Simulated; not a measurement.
KMgF3:
```
CELL_PARAMETERS angstrom
      3.90846     0.00000     0.00000
      0.00000     3.90846     0.00000
      0.00000     0.00000     3.90846
ATOMIC_POSITIONS crystal
  K  0.50000 0.50000 0.50000
  Mg 0.00000 0.00000 0.00000
  F  0.00000 0.50000 0.00000
  F  0.50000 0.00000 0.00000
  F  0.00000 0.00000 0.50000
```

x, y and z are the axes in which the lattice vectors are written.

**Question.** Give the high-frequency dielectric tensor and the Born effective charge tensors of the independent atoms from DFPT, plane-wave PAW LDA.

**Answer.** 
ε∞:
```
2.16  0.00  0.00
0.00  2.16  0.00
0.00  0.00  2.16
```
Z* of atom 1 (K), rows: field, columns: displacement, in e:
```
1.19  0.00  0.00
0.00  1.19  0.00
0.00  0.00  1.19
```
Z* of atom 2 (Mg), rows: field, columns: displacement, in e:
```
1.99  0.00  0.00
0.00  1.99  0.00
0.00  0.00  1.99
```
Z* of atom 3 (F), rows: field, columns: displacement, in e:
```
-0.97   0.00   0.00
 0.00  -1.25   0.00
 0.00   0.00  -0.97
```

Space group Pm-3m (cubic perovskite). Symmetry was held in the LDA relaxation; phonons on a q-mesh show no instability.

Potentials: the later of the program's two PAW sets.
